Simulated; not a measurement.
## YSiO: computed property card

YSiO:
```
YSiO
1.0
    3.38264     0.00000     0.00000
    0.00000     3.38264     0.00000
    0.00000     0.00000     8.06020
Y Si O
2 2 2
Direct
  0.00000   0.50000   0.67302
  0.50000   0.00000   0.32698
  0.00000   0.00000   0.00000
  0.50000   0.50000   0.00000
  0.50000   0.00000   0.61247
  0.00000   0.50000   0.38753
```

Space group P4/nmm (No. 129); conventional cell a = 3.3826 Å, b = 3.3826 Å, c = 8.0602 Å, α = 90.00°, β = 90.00°, γ = 90.00°.

Method: plane-wave PAW PBE. Structure relaxed to zero pressure with the same functional. Other levels are named where they apply.

Cell and energy:

```json
{
 "volume_per_atom": "15.37 Å³",
 "density": "4.79 g/cm³",
 "Formation energy from the elements (no fitted shifts)": "-2.01 eV/atom"
}
```

Electronic structure:

```json
{
 "electronic_character": "metallic (no gap)",
 "Density of states at the Fermi level": "0.31 states/eV per atom (mean over ±0.08 eV)",
 "Gap with spin–orbit coupling": "none (metallic)"
}
```

Mechanics:

```json
{
 "Bulk modulus (Birch–Murnaghan fit)": "122 GPa",
 "Pressure derivative B′": "4.6"
}
```

The start of the workflow was typed in or built on a structure type; neither database checked (COD, Materials Project) lists it. Whether it is the stable phase at ambient conditions was not checked. Symmetry was held in the PBE relaxation; whether a distortion lowers the energy is not shown. No spin polarisation was allowed. The references are the lowest solids computed at this level, not always the standard phases (solids in place of the gases). Scalar-relativistic: spin–orbit coupling is off unless named, which matters more the heavier the elements.

Potentials: the earlier of the program's two PAW sets.
